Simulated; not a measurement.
## Data sheet: Rb$_{2}$PtCl$_{6}$ (DFT)

Rb$_{2}$PtCl$_{6}$:
```cif
data_Cl24Pt4Rb8
_chemical_formula_sum 'Rb8 Pt4 Cl24'
_space_group_name_H-M_alt 'Fm-3m'
_space_group_IT_number 225
_space_group_name_Hall '-F 4 2 3'
_cell_length_a 10.14804
_cell_length_b 10.14804
_cell_length_c 10.14804
_cell_angle_alpha 90.000
_cell_angle_beta 90.000
_cell_angle_gamma 90.000
loop_
_atom_site_label
_atom_site_type_symbol
_atom_site_symmetry_multiplicity
_atom_site_Wyckoff_symbol
_atom_site_fract_x
_atom_site_fract_y
_atom_site_fract_z
_atom_site_occupancy
Rb1 Rb 8 c 0.25000 0.25000 0.25000 1
Pt1 Pt 4 a 0.00000 0.00000 0.00000 1
Cl1 Cl 24 e 0.00000 0.00000 0.22881 1
```
(The calculation used a cell of 9 atoms; values per cell refer to that cell.)

Space group Fm-3m (No. 225); conventional cell a = 10.1480 Å, b = 10.1480 Å, c = 10.1480 Å, α = 90.00°, β = 90.00°, γ = 90.00°.

Method: HSE06 (plane waves, PAW). The cell and atoms are relaxed at this level. Other levels are named where they apply.

### Cell and energy

```yaml
volume_per_atom: 29.03 Å³
density: 3.68 g/cm³
```

### Electronic structure

```yaml
band_gap: 3.44 eV (direct)
valence_band_maximum: at X
conduction_band_minimum: at X (3 equivalent valleys)
```

### Charges

```yaml
bader_charges: Rb +0.89, Pt +1.08, Cl -0.48 e
```

The first step of the workflow began from a Materials Project structure, measured or hypothetical; the Crystallography Open Database files this formula in space group No. 225, but the cells were not matched. Whether it is the stable phase at ambient conditions was not checked. Symmetry was held in the HSE06 relaxation; whether a distortion lowers the energy is not shown. The run is not spin-polarised. The hybrid was solved on a coarse mesh, the path and, where they were found, the r²SCAN edge points; its band edges are the extreme levels among these. Spin–orbit coupling is left out wherever it is not named.

Potentials: the later of the program's two PAW sets.
